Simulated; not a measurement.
How much do the gradients of Sr2YBiO6 depend on the method?

Cell: a Materials Project structure (computed, not necessarily an observed phase), taken as it stands.

```cif
data_Sr2YBiO6
_symmetry_space_group_name_H-M 'Pn-3:1'
_symmetry_Int_Tables_number 201
_cell_length_a 8.5477
_cell_length_b 8.5477
_cell_length_c 8.5477
_cell_angle_alpha 90.000
_cell_angle_beta 90.000
_cell_angle_gamma 90.000
loop_
_atom_site_label
_atom_site_type_symbol
_atom_site_symmetry_multiplicity
_atom_site_Wyckoff_symbol
_atom_site_fract_x
_atom_site_fract_y
_atom_site_fract_z
Sr1 Sr 2 a 0.5000 0.5000 0.5000
Sr3 Sr 6 d 0.0000 0.0000 0.5000
Y Y 4 b 0.2500 0.2500 0.2500
Bi Bi 4 c 0.7500 0.7500 0.7500
O O 24 h 0.2147 0.2940 0.5067
```

One atom of each set is listed.

First run. Computed with an electronic-structure code: DFT, PBE, plane waves and PAW, scalar-relativistic, 420 eV cutoff, Γ-centred 3×3×3 k-points, Fermi–Dirac smearing 0.02 eV.

```tsv
site	V_zz (10²¹ V/m²)	η
Sr3	13.81	0.02
Y	-0.97	0.00
Bi	-0.95	0.00
O	8.55	0.23
```

Second run. The same atoms and settings, except that the functional is r2SCAN and the cutoff is 500 eV.

(1) What does the second run give?

## Answers

(1) 

```json
{"site": "Sr3", "V_zz": "14.25", "η": "0.03", "change of V_zz": "+0.44"}
{"site": "Y", "V_zz": "-0.94", "η": "0.00", "change of V_zz": "+0.03"}
{"site": "Bi", "V_zz": "-0.97", "η": "0.00", "change of V_zz": "-0.02"}
{"site": "O", "V_zz": "8.71", "η": "0.24", "change of V_zz": "+0.16"}
```

The largest change of V_zz is on Sr3, from 13.81 to 14.25. In per cent, |V_zz| changes by +3 on Sr, -3 on Y, +2 on Bi, +2 on O (all sites that start above 0.5). Sites without a gradient aren't listed.

Spin–orbit coupling is left out, which by the program's warning shifts gradients at and beside heavy atoms such as Bi by some per cent, and by up to a factor of two.
For the second run: At this cell the principal stresses reach 5 GPa in size with r2SCAN, which can matter for small gradients. The largest force is 0.4 eV/Å, so the atoms aren't at the calculated equilibrium and relaxing them would move these values.

Time and hardware: of two timed runs behind this (inputs of 40 atoms), the shorter needed 42 s of wall time and the longer 71 s, on one thread of Intel Xeon Platinum 8375C (Ice Lake). Launch command: `dft run input.yaml --threads 1 --pin off --max-ram 2560MiB --backend cpu --events-out ev --progress --plain --runs-dir out`. The hosts were shared with other jobs. The program was a development build.
